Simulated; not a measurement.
Ba₂CuHgO₄:
```xyz
8
Lattice="3.8812 0.0000 0.0000 0.0000 3.8812 0.0000 0.0000 0.0000 9.6605" Properties=species:S:1:pos:R:3 pbc="T T T"
Ba     1.9406     1.9406     6.7250
Ba     1.9406     1.9406     2.9354
Cu     0.0000     0.0000     4.8302
Hg     0.0000     0.0000     0.0000
O      0.0000     0.0000     7.6833
O      0.0000     0.0000     1.9772
O      0.0000     1.9406     4.8302
O      1.9406     0.0000     4.8302
```

Relaxed with r²SCAN. Special points in fractions of this cell's reciprocal vectors: Γ (0.000, 0.000, 0.000); X (0.000, 0.500, 0.000); M (0.500, 0.500, 0.000); Z (0.000, 0.000, 0.500); R (0.000, 0.500, 0.500); A (0.500, 0.500, 0.500).

Question: List the band energies nearest the Fermi level at these points for plane-wave PAW r²SCAN.

Answer: In eV from the Fermi level of an 11×11×5 k-mesh (9.81 eV on the program's own scale; a 16×16×7 mesh gives 9.94 eV, which would put every level lower by the difference); about four levels below and three above (degenerate sets whole), none deeper than 8.9 eV; points with the same levels are listed once.

```
k                          below           above
-  -----------------------------  --------------
Γ  -2.04 -2.04 -1.73 -1.63 -1.63  1.24 3.29 3.73
X        -2.20 -1.12 -0.98 -0.39  0.53 2.69 4.78
M        -1.10 -1.02 -0.87 -0.87  2.25 2.25 2.34
Z        -2.05 -1.73 -1.52 -1.52  1.56 3.29 3.55
R        -2.01 -1.12 -1.00 -0.31  0.51 2.52 4.57
A        -1.09 -1.02 -0.90 -0.90  2.28 2.28 2.29
```

Space group P4/mmm. The workflow started from a Materials Project entry (that database holds measured and hypothetical structures alike); the Crystallography Open Database copy checked does not list it. Its standing as an ambient phase is unchecked. Symmetry was held in the r²SCAN relaxation; its stability against distortions is not shown here. No spin polarisation was allowed. No Hubbard U is applied. Without spin polarisation and U, an open-shell compound can come out a false metal. Scalar-relativistic: spin–orbit coupling is off unless named, which matters more the heavier the elements.

Potentials: the later of the program's two PAW sets.
